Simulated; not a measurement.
SiGe:
```yaml
crystal:
  lattice:
    - [1.96046, 1.13187, 6.39176]
    - [-1.96046, 1.13187, 6.39176]
    - [0.00000, -2.26375, 6.39176]
  atoms:
    - { symbol: Si, position: [0.93885, 0.93885, 0.93885] }
    - { symbol: Si, position: [0.06115, 0.06115, 0.06115] }
    - { symbol: Ge, position: [0.43593, 0.43593, 0.43593] }
    - { symbol: Ge, position: [0.56407, 0.56407, 0.56407] }
```

x, y and z are the axes in which the lattice vectors are written.

Q: Give the high-frequency dielectric tensor and the Born effective charge tensors of the independent atoms from DFPT, the unnamed program at the PBEsol level (PAW).

A: 
ε∞:
```
15.3  0.00  0.00
0.00  15.3  0.00
0.00  0.00  15.5
```
Z* of atom 1 (Si), rows: field, columns: displacement, in e:
```
 0.01   0.00   0.00
 0.00   0.01   0.00
 0.00   0.00  -0.16
```
Z* of atom 3 (Ge), rows: field, columns: displacement, in e:
```
-0.01   0.00   0.00
 0.00  -0.01   0.00
 0.00   0.00   0.16
```

Space group R-3m. The start of the workflow was typed in or built on a structure type; neither database checked (COD, Materials Project) lists it. Its standing as an ambient phase is unchecked. The cell was relaxed with PBEsol under the symmetry of its start; of distortions, only those at the zone centre were tested. Spin–orbit coupling is left out wherever it is not named.

Potentials: the earlier of the program's two PAW sets. The files were generated under PBE; for other functionals the program regenerates the frozen cores, and for LDA and PBEsol the local potential too.
